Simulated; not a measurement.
ZrGeTe:
Space group P4/nmm, origin choice 1 (No. 129); a = b = 3.7822 Å, c = 9.8272 Å, α = β = γ = 90.00°

```csv
atom,site,symmetry,x,y,z
Zr,2c,4mm,0.5000,0.0000,0.2209
Ge,2a,-4m2,0.0000,0.0000,0.0000
Te,2c,4mm,0.0000,0.5000,0.3523
```

Relaxed with PBE.

Question: Which orbitals make up the states near the Fermi level at the PBE level (PAW)?

Answer: Within 0.5 eV of the Fermi level: Zr 4d 59 %, Ge 4p 18 %, Te 5p 14 %. Projections are on Löwdin-orthogonalised atomic valence shells; empty p or d shells of many metals are not among them.

Question: Tabulate the density of states.

Answer: States/eV per cell of 6 atoms, in 0.25 eV bins, energy from the Fermi level.

```
E (eV)  total  Zr 4d  Te 5p  Ge 4p
------  -----  -----  -----  -----
-7.85    1.11   0.14   0.01   0.18
-7.60    0.77   0.10   0.00   0.16
-7.35    0.61   0.08   0.00   0.15
-7.10    0.52   0.07   0.00   0.13
-6.85    0.44   0.06   0.00   0.12
-6.60    0.39   0.06   0.00   0.11
-6.35    0.34   0.05   0.00   0.10
-6.10    0.29   0.05   0.00   0.08
-5.85    0.27   0.04   0.00   0.07
-5.60    0.25   0.04   0.01   0.07
-5.35    0.23   0.04   0.02   0.06
-5.10    2.23   0.30   0.94   0.62
-4.85    3.88   0.56   1.91   0.76
-4.60    4.83   0.76   2.53   0.86
-4.35    3.18   0.52   1.78   0.49
-4.10    2.33   0.39   1.21   0.44
-3.85    3.45   0.63   1.85   0.63
-3.60    3.96   0.80   2.22   0.59
-3.35    3.53   0.80   1.81   0.64
-3.10    3.41   0.79   1.62   0.74
-2.85    3.51   0.84   1.57   0.84
-2.60    5.04   1.23   2.13   1.33
-2.35    5.82   1.44   2.72   1.31
-2.10    5.89   1.61   2.84   1.12
-1.85    6.38   2.15   2.66   1.31
-1.60    6.74   2.52   1.78   2.16
-1.35    5.64   2.51   1.35   1.58
-1.10    4.19   1.69   1.35   0.96
-0.85    2.71   0.96   0.96   0.64
-0.60    1.68   0.75   0.35   0.45
-0.35    1.48   0.79   0.23   0.34
-0.10    0.73   0.40   0.11   0.17
0.15     1.50   0.90   0.22   0.26
0.40     2.22   1.47   0.25   0.30
0.65     2.69   1.95   0.24   0.25
0.90     4.29   3.41   0.26   0.23
1.15     3.50   2.64   0.25   0.19
1.40     3.25   2.30   0.27   0.18
1.65     3.01   2.12   0.31   0.20
1.90     3.17   2.15   0.38   0.25
2.15     8.63   5.36   1.14   0.90
2.40     8.48   5.62   0.82   0.88
2.65     8.63   5.92   0.97   0.82
2.90     5.88   3.52   0.65   0.63
3.15     4.57   2.52   0.65   0.48
3.40     3.42   1.82   0.58   0.30
3.65     3.70   1.77   0.69   0.56
3.90     3.49   1.48   0.56   0.64
```

The first step of the workflow began from a Materials Project structure, measured or hypothetical; the Crystallography Open Database files this formula in space group No. 129, but the cells were not matched. Its standing as an ambient phase is unchecked. The cell was relaxed with PBE under the symmetry of its start; its stability against distortions is not shown here. The run is not spin-polarised. A crystal of weakly bound layers computed without a dispersion correction: the cell and the soft elastic constants depend strongly on that. Spin–orbit coupling is left out wherever it is not named.

Potentials: the later of the program's two PAW sets.
